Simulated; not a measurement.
The relaxed structure here is a generated cell of SiC: the first start was made by a random draw of sites in a space group, and the end was not matched to a known phase here, so it may be hypothetical. Known forms of SiC include space group No. 186, 216.

One stationary structure of SiC. Space group P4/mmm (No. 123). Calculation: PBEsol (plane waves to 420 eV, PAW, scalar-relativistic).

```cif
data_C3Si3
_chemical_formula_sum 'C3 Si3'
_space_group_name_H-M_alt 'P4/mmm'
_space_group_IT_number 123
_space_group_name_Hall '-P 4 2'
_cell_length_a 3.79150
_cell_length_b 3.79150
_cell_length_c 5.66077
_cell_angle_alpha 90.000
_cell_angle_beta 90.000
_cell_angle_gamma 90.000
loop_
_atom_site_label
_atom_site_type_symbol
_atom_site_symmetry_multiplicity
_atom_site_Wyckoff_symbol
_atom_site_fract_x
_atom_site_fract_y
_atom_site_fract_z
_atom_site_occupancy
C1 C 2 f 0.00000 0.50000 0.00000 1
C2 C 1 d 0.50000 0.50000 0.50000 1
Si1 Si 2 h 0.50000 0.50000 0.20105 1
Si2 Si 1 a 0.00000 0.00000 0.00000 1
```

```yaml
volume_per_atom: 13.56 Å³
density: 2.45 g/cm³
band_gap: no gap (metallic)
Density of states at the Fermi level: about 0.60 states/eV/atom (0.05 eV Fermi–Dirac broadening, 12×12×8 k-mesh)
shortest_distances: C–Si 1.69 Å; Si–Si 2.28 Å; C–C 2.68 Å
k-mesh: 12×12×8
```

Band energies at high-symmetry points (eV from the Fermi level; labels of this space group; no spin-orbit coupling), from −5 eV up to 3.7 eV:

| point | energies |
|---|---|
| Γ | -4.34 -3.43 -1.59 -1.59 -0.81 0.14 0.14 2.08 2.08 2.32 |
| X | -4.88 -2.37 -1.97 0.22 3.03 3.33 3.69 |
| M | -3.97 -3.97 -1.49 -1.49 -0.45 -0.20 1.00 1.62 |
| Z | -3.79 -1.44 -1.44 -0.93 -0.93 -0.88 3.27 3.40 |
| R | -4.87 -4.57 -4.25 -0.58 -0.22 2.96 3.40 3.46 |
| A | -4.55 -4.55 -0.75 -0.61 -0.20 0.13 0.13 1.01 |

No spin polarisation in the result.

The run could not lower the symmetry of its start; a shaken copy of this end point relaxes with PBEsol to Amm2 (No. 38), 1.22 eV/atom lower.
